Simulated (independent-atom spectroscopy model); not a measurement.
Calculated for a thin film: kinematic factor at the mean atomic weight, Rutherford cross section in the laboratory frame with L'Ecuyer screening, area = atoms × cross section. Energy loss, isotope splitting and nuclear resonances are left out, resolution is ideal, and atoms about as light as the ion give no peak. Conditions: 1 MeV ⁴He ions, scattering angle 150°.

**Question.** Which composition gives this spectrum?

```
energy (keV)  relative intensity
         538                 1.0
         863                14.5
         899               100.0
```

In this model the signal per atom, relative to the largest, is 0.0417 for the peak at 538, 0.579 for the peak at 863, 1.00 for the peak at 899.

A. Ce₂Mg₁₇Ru₄
B. Ce₄MgRu
C. Ce₂Mg₃Ru
D. Ce₂Mg₂Ru

**Answer.** B. Assignments: 538 Mg, 863 Ru, 899 Ce. Intensity over signal per atom gives Mg 1.0/0.0417 ≈ 25, Ru 14.5/0.579 ≈ 25, Ce 100.0/1.00 ≈ 100, in the ratio 1 : 1 : 4.
